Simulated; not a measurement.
Values for one crystal, relaxed and computed with HSE06 (plane waves, PAW); other levels are named.

Volume per atom: 9.27 Å³
Band gap: 6.56 eV (direct)
Bulk modulus (Birch–Murnaghan fit): 167 GPa
Valence-band maximum: at Γ
Conduction-band minimum: at Γ
Pressure derivative B′: 4.1

**Question.** Pick the material that matches.
(A) TePb, rock salt
(B) MgS, rock salt
(C) LiH, rock salt
(D) MgO, rock salt

**Answer.** D, MgO, rock salt

Space group Fm-3m (rock salt). Symmetry was held in the HSE06 relaxation. The first start was a hypothetical cinnabar-type cell, which turned into rock salt in a PBEsol relaxation before the HSE06 one; from that start the volume moved by -17 % in all. The hybrid was solved on a coarse mesh, the path and, where they were found, the r²SCAN edge points; its band edges are the extreme levels among these.

Potentials: the later of the program's two PAW sets.
